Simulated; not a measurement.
C₈H₄N₆PtZn in space group Pmmm (No. 47; Pearson symbol oP20), PBE+D3(BJ) (plane waves, PAW), all energies at zero smearing, with the estimated change up to a 700 eV cutoff added, with one set of potentials and settings (totals compare only within such a set). Cell of 20 atoms (1 Zn, 1 Pt, 6 N, 8 C, 4 H): -20216.843 eV.

```json
[
 {"element": "Zn", "reference phase": "P6_3/mmc, 2 atoms in the cell", "E (eV/atom)": "-3319.4483"},
 {"element": "Pt", "reference phase": "Fm-3m, 1 atoms in the cell", "E (eV/atom)": "-12523.7759"},
 {"element": "N", "reference phase": "P4_2/mnm, 4 atoms in the cell", "E (eV/atom)": "-384.0790"},
 {"element": "C", "reference phase": "P6_3/mmc, 4 atoms in the cell", "E (eV/atom)": "-251.0887"},
 {"element": "H", "reference phase": "Cmce, 4 atoms in the cell", "E (eV/atom)": "-15.9001"}
]
```

Formation energy per atom, worked out: (-20216.843 − 1×(-3319.4483) − 1×(-12523.7759) − 6×(-384.0790) − 8×(-251.0887) − 4×(-15.9001))/20 = 0.158 eV/atom (15 kJ per mol of atoms), at 0 K, without zero-point energy or fitted corrections.

The cell is a constructed one: a structure type filled with these elements; neither database checked (COD, Materials Project) lists it. Whether it is the stable phase at ambient conditions was not checked. Symmetry was held in the PBE+D3(BJ) relaxation; its stability against distortions is not shown here. The run is not spin-polarised. The references are the lowest solids computed at this level, not always the standard phases (solids in place of the gases). Spin–orbit coupling is left out wherever it is not named.

Potentials: the later of the program's two PAW sets.
